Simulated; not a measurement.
Monolayer Ti2CH2O2 (M2XT2 MXene (fcc sites)-type, P-3m1 in the vacuum cell, 7 atoms) under equal strain ε along x and y, atoms relaxed, plane-wave PAW PBE. Strained cells keep size and symmetry, so buckling is not allowed; words on stability below refer to the unstrained layer.

| ε (%) | tension xx (N/m) |
|---|---|
| -4 | ? |
| -2 | -5.14 |
| 0 | -0.01 |
| 2 | 4.10 |
| 4 | 7.87 |

Fit the shown tensions and predict the withheld one.

A parabola gives σ = -0.11 + 232.7ε + (-850)ε² N/m, whose slope estimates C11 + C12. At ε = -0.04 that is -10.78 N/m. The run itself gave -11.43 N/m.

The layer was typed in or built on a layer type; whether it exists free-standing was not checked. Symmetry was held in the PBE relaxation; whether a distortion lowers the energy is not shown. No spin polarisation was allowed.

Potentials: the later of the program's two PAW sets.
